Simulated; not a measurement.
AlSiNi6:
```xyz
8
Lattice="3.4970 0.0000 0.0000 0.0000 3.4970 0.0000 0.0000 0.0000 6.9846" Properties=species:S:1:pos:R:3 pbc="T T T"
Al     0.0000     0.0000     0.0000
Si     0.0000     0.0000     3.4923
Ni     1.7485     1.7485     0.0000
Ni     1.7485     1.7485     3.4923
Ni     1.7485     0.0000     1.7948
Ni     1.7485     0.0000     5.1898
Ni     0.0000     1.7485     1.7948
Ni     0.0000     1.7485     5.1898
```
The run started spin-polarised and ended with all Ni moments parallel; the net moment is -1.27 μB per cell, so ↓ is the majority spin.

Relaxed with r²SCAN. Special points in fractions of this cell's reciprocal vectors: Γ (0.000, 0.000, 0.000); X (0.000, 0.500, 0.000); M (0.500, 0.500, 0.000); Z (0.000, 0.000, 0.500); R (0.000, 0.500, 0.500); A (0.500, 0.500, 0.500).

Problem. List the band energies nearest the Fermi level at these points for plane-wave PAW r²SCAN.

Solution. In eV from the Fermi level; about four levels below and three above (degenerate sets whole), none deeper than 8.9 eV; points with the same levels are listed once.

| k | below | above |
|---|---|---|
| Γ ↑ | -0.24 -0.24 -0.16 -0.15 | 0.36 0.36 0.38 0.38 |
| X ↑ | -1.07 -0.86 -0.66 -0.61 | 0.38 0.99 1.00 |
| M ↑ | -1.09 -0.90 -0.68 -0.61 | 0.06 0.06 0.07 |
| Z ↑ | -0.67 -0.67 -0.45 -0.44 | 0.36 0.36 1.57 1.57 |
| R ↑ | -0.78 -0.69 -0.18 -0.12 | 1.91 2.19 2.35 |
| A ↑ | -1.03 -0.91 -0.26 -0.19 | 0.47 0.47 0.65 0.65 |
| Γ ↓ | -0.32 -0.32 -0.12 -0.12 -0.02 | 4.97 4.97 5.63 5.63 |
| X ↓ | -1.28 -1.01 -0.81 -0.32 | 0.55 0.57 4.33 |
| M ↓ | -0.52 -0.52 -0.51 -0.49 | 0.58 0.58 2.58 |
| Z ↓ | -0.80 -0.78 -0.34 -0.34 | 1.38 1.38 2.67 2.67 |
| R ↓ | -1.06 -1.06 -1.05 -0.95 -0.86 -0.79 | 1.67 1.95 2.18 |
| A ↓ | -1.10 -1.09 -0.83 -0.78 | 0.00 0.00 0.23 0.23 |

Space group P4/mmm. The workflow started from a Materials Project entry (that database holds measured and hypothetical structures alike); the Crystallography Open Database copy checked does not list it. With Al and Si taken as one species the cell has the higher symmetry Pm-3m, so it may be an ordered model of a mixed-site phase. Whether it is the stable phase at ambient conditions was not checked. The r²SCAN relaxation kept the symmetry of its start; whether a distortion lowers the energy is not shown. The final state is ferromagnetic on Ni (with small opposite moments on Al and Si), the only order run, not a proven ground state. Other orbital occupations within this spin state were not tried. For itinerant 3d metals, meta-GGAs of the SCAN family and hybrids are commonly reported to give too large moments.

Potentials: the later of the program's two PAW sets.
